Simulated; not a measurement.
In DFT-PBEsol with PAW potentials, ZrO₂ in the orthorhombic phase (Pca2_1; Zr on 4a, O on 4a, O on 4a) relaxes to a = 5.257 Å, b = 5.050 Å, c = 5.071 Å. O on 4a has 3 nearest neighbours from 2.03 Å (trigonal planar). Against the elements it lies at -333 kJ/mol of atoms, with no fitted shifts.

The Kohn–Sham gap is 3.86 eV (indirect). The screened hybrid HSE06 puts the gap at 5.54 eV. Gap from PBEsol with spin–orbit coupling: 3.85 eV. The electron mass is 1.2, 2.1, 3.3 mₑ (principal values).

The cell was relaxed with PBEsol under the symmetry of its start. The run is not spin-polarised. The references are the lowest solids computed at this level, not always the standard phases (solids in place of the gases). Scalar-relativistic: spin–orbit coupling is off unless named, which matters more the heavier the elements.

Potentials: the earlier of the program's two PAW sets. The files were generated under PBE; for other functionals the program regenerates the frozen cores, and for LDA and PBEsol the local potential too.
